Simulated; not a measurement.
SiS2:
```
CELL_PARAMETERS angstrom
     -2.89998     4.95282     2.77257
      2.89998    -4.95282     2.77257
      2.89998     4.95282    -2.77257
ATOMIC_POSITIONS crystal
  Si 0.75000 0.75000 0.00000
  Si 0.25000 0.25000 0.00000
  S  0.88533 0.80029 0.68562
  S  0.11467 0.19971 0.31438
  S  0.61467 0.30029 0.91496
  S  0.38533 0.69971 0.08504
```

Relaxed with r²SCAN. Special points in fractions of this cell's reciprocal vectors: Γ (0.000, 0.000, 0.000); X (0.500, -0.500, 0.500); F0 (0.336, -0.336, 0.664); Σ0 (-0.336, 0.336, 0.336); Λ0 (0.328, 0.328, -0.328); G0 (0.672, -0.328, 0.328); R (0.000, 0.500, 0.000); W (0.250, 0.250, 0.250); S (0.500, 0.000, 0.000); T (0.000, 0.000, 0.500).

Task: List the band energies nearest the valence-band maximum at these points for DFT-r²SCAN with PAW potentials.

Result: In eV from the valence-band maximum; about four levels below and three above (degenerate sets whole), none deeper than 8.9 eV; points with the same levels are listed once.

```json
[
 {"k": "Γ", "below": "-1.71 -0.93 -0.84 -0.38", "above": "4.12 4.54 4.55"},
 {"k": "X", "below": "-1.98 -1.97 -1.44 -0.17", "above": "3.44 4.52 4.80"},
 {"k": "F0", "below": "-1.95 -1.77 -1.08 -0.03", "above": "3.97 4.56 5.35"},
 {"k": "Λ0", "below": "-1.58 -0.97 -0.96 -0.75", "above": "3.38 4.15 4.91"},
 {"k": "R", "below": "-0.94 -0.94 -0.72 -0.72", "above": "3.82 3.82 5.18 5.18"},
 {"k": "W", "below": "-0.89 -0.89 -0.83 -0.83", "above": "3.88 3.88 5.06 5.06"},
 {"k": "S", "below": "-1.19 -1.19 -0.74 -0.74", "above": "3.86 3.86 5.44 5.44"},
 {"k": "T", "below": "-1.92 -1.42 -1.09 -0.03", "above": "4.46 5.09 5.33 5.33"}
]
```

Space group Ibam. The cell was relaxed with r²SCAN under the symmetry of its start. A crystal of weakly bound chains computed without a dispersion correction: the cell and the soft elastic constants depend strongly on that.

Potentials: the later of the program's two PAW sets.
